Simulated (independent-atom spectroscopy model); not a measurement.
**X-ray fluorescence of Tb₃Al₂**

Material: Tb₃Al₂, density 6.79 g/cm³ (from a DFT-relaxed cell). Calculated with the Sherman equation for a thick sample under monochromatic light: primary fluorescence only, ideal detector. Only a fixed set of main lines is modelled (Kα, Kβ; from Sc Lℓ, Lη, Lα, Lβ1-4,6,15, Lγ1-3; from Gd Mα and Mβ, which are rough), and Siegbahn partners within 80 eV are merged at their weighted mean. Lines under 1 keV or 0.3 % are left out.

Input settings:

```yaml
task: "xrf"
elements: ["Tb", "Al"]
counts: [3, 2]
density: 6.79   # g/cm^3
photon_energy: 12.0   # keV
incidence_angle: 45   # deg
take_off_angle: 45   # deg
```

Conditions: 12 keV photons, incidence 45°, take-off 45° from the surface.

```csv
energy (keV),assignment,relative intensity,depth (μm)
1.239,"Tb Mα1,2",1.2,0.63
5.546,Tb Lℓ,3.5,2.4
6.269,"Tb Lα1,2",100.0,2.9
6.284,Tb Lη,1.6,2.9
6.940,Tb Lβ4,11.1,3.3
6.977,Tb Lβ1,68.5,3.3
7.097,Tb Lβ3,16.1,3.4
7.116,Tb Lβ6,1.2,3.4
7.367,"Tb Lβ2,15",20.8,3.5
8.105,Tb Lγ1,8.6,2.4
8.413,"Tb Lγ2,3",4.1,2.1
```

The depth is the 1/e sampling depth of each line in this geometry.

No peak is listed for Al: its lines are not excited, lie outside the range or fall under the cut.
